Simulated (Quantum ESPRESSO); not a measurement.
# An isovalent swap in SrO2: field gradients

Host, cell and atoms relaxed with PBE and no dispersion term (field gradients by a PBE PAW density (pw.x of a modified build of Quantum ESPRESSO, JTH datasets) with the all-electron reconstruction of Petrilli and co-workers, 22.5 Ha, k-mesh 6×6×4 through Γ):

```csv
site,site symmetry,Vzz (a.u.),η_Q,∣C_Q∣ (MHz)
"Sr (atoms 1, 4)",4/mmm,0.087,0.00,6.24 (⁸⁷Sr)
"O (atoms 2, 3, 5, 6)",4mm,3.069,0.00,18.5 (¹⁷O)
```

Its cell: a = b = 3.562 Å, c = 6.801 Å, α = β = γ = 90.00°.

Changed cell (atom 1 is the new one; 22.5 Ha, k-mesh 6×6×4 through Γ):

```
CELL_PARAMETERS angstrom
      3.73269     0.00000     0.00000
      0.00000     3.73269     0.00000
      0.00000     0.00000     6.86897
ATOMIC_POSITIONS crystal
  Ba 0.00000 0.00000 0.00000
  O  0.00000 0.00000 0.39133
  O  0.50000 0.50000 0.10929
  Sr 0.50000 0.50000 0.50000
  O  0.50000 0.50000 0.89071
  O  0.00000 0.00000 0.60867
```
The cell was made here from a computed Materials Project entry: one of 2 Sr replaced by Ba, cell and atoms relaxed (PBE without dispersion, pw.x of Quantum ESPRESSO, symmetry kept). The parent is SrO2 in I4/mmm; whether this form has been observed was not checked. The swapped cell is a model, not a known phase. Stability against distortions was not tested.

Quadrupole moments taken as inputs (sizes, barn, from the tables of PySCF and pymatgen): ⁸⁷Sr 0.305, ¹⁷O 0.0256, ¹³⁷Ba 0.245.

Principal values are ordered |Vxx| ≤ |Vyy| ≤ |Vzz|, η = (Vxx − Vyy)/Vzz, and C_Q = eQVzz/h is given by its size. Cores are frozen. Against all-electron runs on small test molecules, this scheme's |Vzz| missed by −2 to +6 % on O. Ba, Sr had no test against all-electron runs. Spin–orbit coupling is left out, a limit on Ba.

Question: What do the sites of the changed cell show?

Answer: 
| site | distance to atom 1 (Å) | Vzz (a.u.) | η_Q | ∣C_Q∣ (MHz) |
|---|---|---|---|---|
| Ba (atom 1) | – | 0.160 | 0.00 | 9.19 |
| O1 (atoms 2, 6) | 2.69 | 2.984 | 0.00 | 17.9 |
| O2 (atoms 3, 5) | 2.74 | 3.094 | 0.00 | 18.6 |
| Sr (atom 4) | 4.33 | -0.052 | 0.00 | 3.73 |
The swap repeats in every cell, so this is an ordered compound and not a dilute impurity.
